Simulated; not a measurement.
Here is the system:

FeBiO₃:
```xyz
10
Lattice="2.7847 1.6078 4.4696 -2.7847 1.6078 4.4696 0.0000 -3.2155 4.4696" Properties=species:S:1:pos:R:3 pbc="T T T"
Bi     0.0000     0.0000     3.6472
Bi     0.0000     0.0000     9.7615
Fe     0.0000     0.0000     0.0000
Fe     0.0000     0.0000     6.7044
O      0.4345     1.5256     7.9204
O     -1.5385    -0.3865     7.9204
O      1.1040    -1.1391     7.9204
O     -0.4345    -1.5256     5.4883
O      1.5385     0.3865     5.4883
O     -1.1040     1.1391     5.4883
```
Starting moments (μB, in the order of the atoms Bi Bi Fe Fe O O O O O O): 0.0 0.0 3.7 -3.7 0.0 0.0 0.0 0.0 0.0 0.0.

This is the PBEsol-relaxed structure.

Q: All from DFT-PBEsol with PAW potentials, unless another level is named. Give the weight of the conduction-edge state by species (Voronoi cells).

A: Fe 62 %, O 25 %, Bi 13 %.

Q: And the weight of the valence-edge state by species (Voronoi cells)?

A: O 53 %, Fe 46 %.

Q: Next, the valence-band maximum?

A: at L.

Space group R-3. The start of the workflow was typed in or built on a structure type; neither database checked (COD, Materials Project) lists it. It is not the phase usual at ambient conditions (space group No. 161). The cell was relaxed with PBEsol under the symmetry of its start, as lowered by the spin order; its stability against distortions is not shown here. The final state is antiferromagnetic, chosen from 5 collinear starts compared on coarse meshes (ties went to the first, and starts can fall back to one state), not a proven ground state. No Hubbard U is applied. Spin–orbit coupling is left out wherever it is not named.

Potentials: the earlier of the program's two PAW sets. The files were generated under PBE; for other functionals the program regenerates the frozen cores, and for LDA and PBEsol the local potential too.
